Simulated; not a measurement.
Input:

Input:
```yaml
crystal:
  lattice:
    - [0.0, 2.699119272, 2.699119272]
    - [2.699119272, 0.0, 2.699119272]
    - [2.699119272, 2.699119272, 0.0]
  atoms:
    - { symbol: As, position: [0.0, 0.0, 0.0] }
    - { symbol: Ga, position: [0.5, 0.5, 0.5] }
kpoints:
  mp_grid: { grid: [13, 13, 13] }
basis: { xc_grid: 2 }
hamiltonian:
  xc: pbe
  pseudopotentials: { kind: paw }
scf:
  occupations: { method: gaussian, width: 0.05 }
relax:
  f_tol: 0.01
  max_steps: 60
  cell: { stress_tol: 0.015 }
output: { eigenvalues: true }
```

Output (shortened):

```
Pseudopotential: As, paw, valence charge 15
Pseudopotential: Ga, paw, valence charge 13
Functional definition: PBE
Crystal: 2 atoms, lattice volume = 39.327 Å³
Basis set: ecut = 420 eV, 749 PW (Γ), exchange–correlation on 54×54×54 points (8 copies of the dense FFT grid, shifted against one another)
Bands: 18, of which v1, the nominal top of the filled ones, is band 14 counted from 1 (13 counted from 0)
Symmetry: 48 space group operations
Space group: Fm-3m (ITA 225), of the structure as read, at distance tolerance 3.4e-5 Å
k-points: 84 of 2197
SCF iter   1: F=—  HF=-8639.204932 eV  |F-HF|=—  |Δ(HF+E_count)|=         —  Δρ=2.85e-3  dr2=4.78e-3  ethr=1.77e-3  ⟨swp⟩=5.7  Hψ=6878  notcnv=0
preconditioner: auto → Kerker (q_TF=auto, 2.578 Å⁻¹)
SCF iter   2: F=—  HF=-8639.203632 eV  |F-HF|=—  |Δ(HF+E_count)|=   1.30e-3  Δρ=1.66e-3  dr2=1.41e-3  ethr=1.71e-5  ⟨swp⟩=1.3  Hψ=2230  notcnv=0
SCF iter   3: F=—  HF=-8639.203462 eV  |F-HF|=—  |Δ(HF+E_count)|=   1.70e-4  Δρ=7.11e-4  dr2=1.61e-4  ethr=5.02e-6  ⟨swp⟩=2.0  Hψ=2213  notcnv=0
SCF iter   4: F=—  HF=-8639.203332 eV  |F-HF|=—  |Δ(HF+E_count)|=   1.30e-4  Δρ=2.74e-4  dr2=1.85e-5  ethr=5.75e-7  ⟨swp⟩=2.0  Hψ=2249  notcnv=0
SCF iter   5: F=—  HF=-8639.203339 eV  |F-HF|=—  |Δ(HF+E_count)|=   6.54e-6  Δρ=8.40e-5  dr2=3.26e-6  ethr=6.61e-8  ⟨swp⟩=2.1  Hψ=2334  notcnv=0
SCF iter   6: F=—  HF=-8639.203340 eV  |F-HF|=—  |Δ(HF+E_count)|=   6.43e-7  Δρ=2.34e-5  dr2=3.13e-7  ethr=1.16e-8  ⟨swp⟩=2.2  Hψ=2447  notcnv=0
SCF iter   7: F=—  HF=-8639.203340 eV  |F-HF|=—  |Δ(HF+E_count)|=   1.44e-7  Δρ=2.34e-5  dr2=1.39e-7  ethr=3.57e-10  ⟨swp⟩=6.0  Hψ=7193  notcnv=0
SCF iter   8: F=-8639.203340 eV  HF=-8639.203340 eV  |F-HF|=5.12e-9  |Δ(HF+E_count)|=   1.17e-7  Δρ=3.07e-6  dr2=3.20e-9  ethr=3.57e-10  ⟨swp⟩=4.2  Hψ=5517  notcnv=0
SCF 1 converged in 8 iterations: F = -8639.203340 eV  dr2 = 3.20e-9
relax step   1: F+E_penalty+E_count = -8639.20333965 eV  Δ(F+E_penalty+E_count) = +0.000e0 eV  max|allowed force component| = 0.0 eV/Å  Δτ_max = 0.0000 Å  P = -0.199 GPa  Ω = 39.327 Å³  (8 SCF iters, dr2 threshold 1.00e-7 eV, accepted)
Crystal: 2 atoms, lattice volume = 39.196 Å³
iter 1 solved again at ethr=1.16e-8 eV; its pass at ethr=3.10e-3 eV (dr2=3.24e-6 eV) is discarded
SCF iter   1: F=—  HF=-8639.203437 eV  |F-HF|=—  |Δ(HF+E_count)|=         —  Δρ=9.75e-5  dr2=2.85e-6  ethr=1.16e-8  ⟨swp⟩=2.9  Hψ=8688  notcnv=0
preconditioner: auto → Kerker (q_TF=auto, 2.580 Å⁻¹)
SCF iter   2: F=—  HF=-8639.203438 eV  |F-HF|=—  |Δ(HF+E_count)|=   3.14e-7  Δρ=6.12e-5  dr2=1.16e-6  ethr=1.02e-8  ⟨swp⟩=1.0  Hψ=1512  notcnv=0
SCF iter   3: F=-8639.203438 eV  HF=-8639.203438 eV  |F-HF|=2.32e-8  |Δ(HF+E_count)|=   3.86e-7  Δρ=1.44e-5  dr2=9.02e-8  ethr=3.52e-10  ⟨swp⟩=2.9  Hψ=6349  notcnv=0
SCF 2 converged in 3 iterations: F = -8639.203438 eV  dr2 = 9.02e-8
relax step   2: F+E_penalty+E_count = -8639.20343789 eV  Δ(F+E_penalty+E_count) = -9.824e-5 eV  max|allowed force component| = 0.0 eV/Å  Δτ_max = 0.0000 Å  P = +0.036 GPa  Ω = 39.196 Å³  energy of the carried Pulay correction = +3.129e-5 eV  (3 SCF iters, dr2 …
Crystal: 2 atoms, lattice volume = 39.216 Å³
iter 1 solved again at ethr=1.97e-10 eV; its pass at ethr=3.10e-3 eV (dr2=5.51e-8 eV) is discarded
SCF iter   1: F=—  HF=-8639.203435 eV  |F-HF|=—  |Δ(HF+E_count)|=         —  Δρ=1.55e-5  dr2=4.36e-8  ethr=1.97e-10  ⟨swp⟩=2.9  Hψ=8779  notcnv=0
preconditioner: auto → Kerker (q_TF=auto, 2.579 Å⁻¹)
SCF iter   2: F=—  HF=-8639.203435 eV  |F-HF|=—  |Δ(HF+E_count)|=   1.34e-7  Δρ=7.16e-6  dr2=1.64e-8  ethr=1.56e-10  ⟨swp⟩=2.0  Hψ=2610  notcnv=0
SCF iter   3: F=—  HF=-8639.203435 eV  |F-HF|=—  |Δ(HF+E_count)|=   2.02e-9  Δρ=3.80e-6  dr2=4.88e-9  ethr=5.86e-11  ⟨swp⟩=2.2  Hψ=2248  notcnv=0
SCF iter   4: F=-8639.203435 eV  HF=-8639.203435 eV  |F-HF|=1.09e-10  |Δ(HF+E_count)|=   2.08e-9  Δρ=1.39e-6  dr2=9.75e-10  ethr=1.18e-11  ⟨swp⟩=4.0  Hψ=4941  notcnv=0
SCF 3 converged in 4 iterations: F = -8639.203435 eV  dr2 = 9.75e-10
relax step   3: F+E_penalty+E_count = -8639.20343540 eV  Δ(F+E_penalty+E_count) = +2.490e-6 eV  max|allowed force component| = 0.0 eV/Å  Δτ_max = 0.0000 Å  P =  0.000 GPa  Ω = 39.216 Å³  energy of the carried Pulay correction = +2.645e-5 eV  (4 SCF iters, dr2 …
Crystal: 2 atoms, lattice volume = 39.216 Å³
iter 1 solved again at ethr=5.63e-8 eV; its pass at ethr=3.10e-3 eV (dr2=1.58e-5 eV) is discarded
SCF iter   1: F=—  HF=-8639.203406 eV  |F-HF|=—  |Δ(HF+E_count)|=         —  Δρ=2.94e-6  dr2=1.44e-9  ethr=5.63e-8  ⟨swp⟩=2.9  Hψ=10346  notcnv=0
preconditioner: auto → Kerker (q_TF=auto, 2.579 Å⁻¹)
SCF iter   2: F=—  HF=-8639.203409 eV  |F-HF|=—  |Δ(HF+E_count)|=   2.29e-6  Δρ=2.94e-6  dr2=1.54e-9  ethr=5.14e-12  ⟨swp⟩=2.7  Hψ=3198  notcnv=0
SCF iter   3: F=—  HF=-8639.203409 eV  |F-HF|=—  |Δ(HF+E_count)|=  6.35e-10  Δρ=1.22e-6  dr2=3.28e-10  ethr=5.14e-12  ⟨swp⟩=2.0  Hψ=1945  notcnv=0
SCF iter   4: F=—  HF=-8639.203409 eV  |F-HF|=—  |Δ(HF+E_count)|=  1.06e-10  Δρ=2.95e-7  dr2=3.56e-11  ethr=1.17e-12  ⟨swp⟩=2.0  Hψ=2216  notcnv=0
SCF iter   5: F=—  HF=-8639.203409 eV  |F-HF|=—  |Δ(HF+E_count)|=  1.82e-11  Δρ=1.62e-7  dr2=1.13e-11  ethr=1.00e-12  ⟨swp⟩=1.1  Hψ=1545  notcnv=0
SCF iter   6: F=-8639.203409 eV  HF=-8639.203409 eV  |F-HF|=0.00e0  |Δ(HF+E_count)|=  1.27e-11  Δρ=6.15e-8  dr2=1.71e-12  ethr=1.00e-12  ⟨swp⟩=4.0  Hψ=6698  notcnv=0
SCF 4 converged in 6 iterations: F = -8639.203409 eV  dr2 = 1.71e-12
relax step   4: F+E_penalty+E_count = -8639.20340854 eV  Δ(F+E_penalty+E_count) = +2.686e-5 eV  max|allowed force component| = 0.0 eV/Å  Δτ_max = 0.0000 Å  P = +0.000 GPa  Ω = 39.216 Å³  stress off target by 5.45e-5 GPa  SCF on the basis re-selected at this …
basis re-selected at this cell: Δ(F+E_penalty+E_count) = +2.686e-5 eV, ΔP = +0.000 GPa vs the last step
the relaxation is at rest under the 48 symmetry operations that the run kept from its start: a minimum is not shown …
SCF converged after 6 iterations
Free energy (F): -8639.203409 eV
Harris-Foulkes:  -8639.203409 eV  (|F-HF|=0.00e0)
Internal energy: -8639.200779 eV  (E = F + TS)
E sigma→0 (E₀):  -8639.202094 eV
Entropy (-TS):   -0.002630 eV (-1.315 meV/atom)
Fermi energy:    10.102182 eV
--- Per-component energies (eV) ---
  E_band       = -259.297137
  E_kinetic    = 217.687530
  E_local      = -3404.550083  (includes V_loc(G=0)·N_el)
  E_nonlocal   = -246.583862
  E_hartree    = 1744.390897
  E_xc         = -148.117823
  E_vxc        = -136.941379  (∫ρ·V_xc dr)
  E_paw        = -3823.072112  (= ΣΔE_a)
  E_vpaw       = -177.690922  (= ΣTr[D̂ρ^β])
  E_aug_tail   = -0.000138  (compensation charges beyond the density's cutoff)
  E_ewald      = -2978.955188
  E_smearing   = -0.002630  (= −TS)
  E_closure    =  0.000000  (closes the sum)
  Σ components = -8639.203409   (vs F -8639.203409, Δ=0.00e0)
  [band-id]    e_kinetic+e_local+e_nonlocal+2·e_hartree+e_vxc+e_vpaw+e_augmentation_tail = -259.297060   (vs E_band -259.297137, Δ=7.78e-5)
--- Forces (eV/Å), atoms counted from 1 ---
  atom   1  As     0.00000000     0.00000000     0.00000000
  atom   2  Ga     0.00000000     0.00000000     0.00000000
  max |Σ_I F_I| component: 0.0 eV/Å
--- Stress (GPa, compression-positive) ---
        0.000055       0.000000       0.000000
        0.000000       0.000055       0.000000
        0.000000       0.000000       0.000055
  P = ⅓ Tr σ = 0.0001 GPa (0.001 kbar)
--- Band table (eV; the first three rows and the last of 84) ---
  k-point 0: bands = ["-25.2590", "-25.2590", "-25.2527", "-25.2527", "-25.2527", "-4.6233", "-4.6233", "-4.6055", "-4.6055", "-4.6055", "-2.9616", "9.9761", "10.1543", "10.1543", "10.1543", "17.4500", "17.4500", "17.4500"]
  k-point 1: bands = ["-25.2590", "-25.2590", "-25.2526", "-25.2526", "-25.2526", "-4.6248", "-4.6248", "-4.6057", "-4.6042", "-4.6042", "-2.8832", "8.6932", "10.1487", "10.1487", "11.2573", "16.9240", "17.0346", "17.0346"]
  k-point 2: bands = ["-25.2590", "-25.2590", "-25.2525", "-25.2523", "-25.2523", "-4.6293", "-4.6293", "-4.6064", "-4.5999", "-4.5999", "-2.6506", "7.2565", "10.1415", "10.1415", "12.1260", "16.0000", "16.0000", "16.2379"]
  k-point 83: bands = ["-25.2598", "-25.2582", "-25.2519", "-25.2514", "-25.2496", "-4.7432", "-4.6308", "-4.6008", "-4.5929", "-4.5628", "0.2268", "4.3252", "5.9307", "5.9967", "12.2992", "14.2850", "17.2897", "18.3521"]
--- Relaxed structure (3 steps of the walk, 3 accepted, 1 SCFs on fresh bases) ---
  F+E_penalty+E_count = -8639.20340854 eV   max|allowed force component| = 0.0 eV/Å   (the final SCF, on the basis selected at the relaxed cell)
  cell:  # Å, volume = 39.2161 Å³
    - [0.0, 2.6965681105563597, 2.6965681105563597]
    - [2.6965681105563597, 0.0, 2.6965681105563597]
    - [2.6965681105563597, 2.6965681105563597, 0.0]
  atoms:
    - { symbol: As, position: [0.0, 0.0, 0.0] }
    - { symbol: Ga, position: [0.5, 0.5, 0.5] }
```

Cost: very roughly 8 core-seconds on shared cores.

The start of the workflow was typed in or built on a structure type; neither database checked (COD, Materials Project) lists it. It is not the phase usual at ambient conditions (space group No. 216). The PBE relaxation kept the symmetry of its start; whether a distortion lowers the energy is not shown. Scalar-relativistic: spin–orbit coupling is off unless named, which matters more the heavier the elements.

Potentials: the later of the program's two PAW sets.

The program is a plane-wave DFT code.
